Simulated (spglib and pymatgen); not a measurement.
Space group Pnma (No. 62); a = 5.8035 Å, b = 8.1023 Å, c = 5.6851 Å, α = 90.00°, β = 90.00°, γ = 90.00°

```csv
atom,site,symmetry,x,y,z
La,4c,.m.,0.4554,0.2500,0.4885
Sc,4b,-1,0.0000,0.0000,0.5000
O,4c,.m.,0.0338,0.2500,0.6005
O,8d,1,0.2037,0.0535,0.2036
```

All O atoms are moved by 0.15 Å along [010], the rest is kept.

Question: What space group results, and how do the sites split?

Answer: Orthorhombic, point group mm2 (order 4, from 8), Pearson symbol oP20. Geometry alone; nothing is said of energy. Sites in one of the equivalent settings:

Space group Pna2₁ (No. 33); a = 5.804 Å, b = 5.685 Å, c = 8.102 Å, α = 90.00°, β = 90.00°, γ = 90.00°

| atom | site | symmetry | x | y | z |
|---|---|---|---|---|---|
| La | 4a | 1 | 0.0446 | 0.9885 | 0.2500 |
| Sc | 4a | 1 | 0.0000 | 0.5000 | 0.0000 |
| O | 4a | 1 | 0.4662 | 0.1005 | 0.2315 |
| O | 4a | 1 | 0.2037 | 0.2036 | 0.5350 |
| O | 4a | 1 | 0.2037 | 0.2036 | 0.9280 |

Structure: Materials Project mp-31116, relaxed with DFT. (spglib and pymatgen; tolerance 0.01 Å.)
